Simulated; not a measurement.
Problem. Each is relaxed and computed with PBEsol (plane waves, PAW). Which is the only one with a gap?
(A) P2W, C2/m (P on 4i, P on 4i, W on 4i)
(B) WC, zinc blende
(C) WO3, Pnma (W on 4c, O on 4c, O on 4c, O on 4c)
(D) PW, CsCl type

Solution. C, WO3, Pnma (W on 4c, O on 4c, O on 4c, O on 4c). WO3: gap 1.12 eV (indirect); WC: metal; P2W: metal; PW: metal. Constructed cells (a structure type filled with these elements, in neither database checked): PW, CsCl type. Built on a structure type that need not be the filed one of that space group: WO3, Pnma (W on 4c, O on 4c, O on 4c, O on 4c). Typed or built starts, not in the databases checked: WC, zinc blende. Not the usual ambient phase: WC, zinc blende. Standing as an ambient phase not checked: WO3, Pnma (W on 4c, O on 4c, O on 4c, O on 4c); P2W, C2/m (P on 4i, P on 4i, W on 4i). Began spin-polarised and lost the moments: WO3, Pnma (W on 4c, O on 4c, O on 4c, O on 4c). Weakly bound layers, chains or molecules computed without a dispersion correction, so cells and soft constants are ill determined: WO3, Pnma (W on 4c, O on 4c, O on 4c, O on 4c). All cells were relaxed under the symmetry of their starts (and spin orders); stability against distortions was not tested throughout. Rows with no word on spin ran without spin polarisation. Scalar-relativistic: spin–orbit coupling is off unless named, which matters more the heavier the elements.

Potentials: the earlier of the program's two PAW sets. The files were generated under PBE; for other functionals the program regenerates the frozen cores, and for LDA and PBEsol the local potential too.
